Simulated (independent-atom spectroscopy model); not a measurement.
Model calculation of the angle-resolved photoelectron peak ratio of a uniform film on a substrate, with effective attenuation lengths from TPP-2M inelastic mean free paths (nominal band gaps) corrected for elastic scattering by the single-scattering albedo, Dirac-Hartree-Slater cross sections, magic-angle geometry in the dipole approximation. Angles are from the surface normal. Film MgO (3.46 g/cm³) on Si (2.33 g/cm³), photon energy 1486.7 eV, peaks Mg 1s (film) and Si 2s (substrate).

Attenuation lengths: 0.553 nm for the film peak in the film, 2.75 nm for the substrate peak in the film and 2.75 nm in the substrate.

Q: The model is R = R∞·[1 − exp(−d/(L_f cos θ))]/exp(−d/(L_s cos θ)), with L_f and L_s the lengths of the film and substrate peaks in the film, and R∞ = 2.492 the ratio of the two bulk signals. How thick is the film?

| emission angle (°) | film/substrate ratio |
| --- | --- |
| 0 | 2.11 |
| 10 | 2.13 |
| 20 | 2.21 |
| 30 | 2.35 |
| 40 | 2.57 |
| 45 | 2.73 |
| 50 | 2.92 |
| 55 | 3.17 |

A: d = 0.62 nm. At normal emission 1 − exp(−d/L_f) = 0.674 and exp(−d/L_s) = 0.798, which gives R ≈ 2.11.
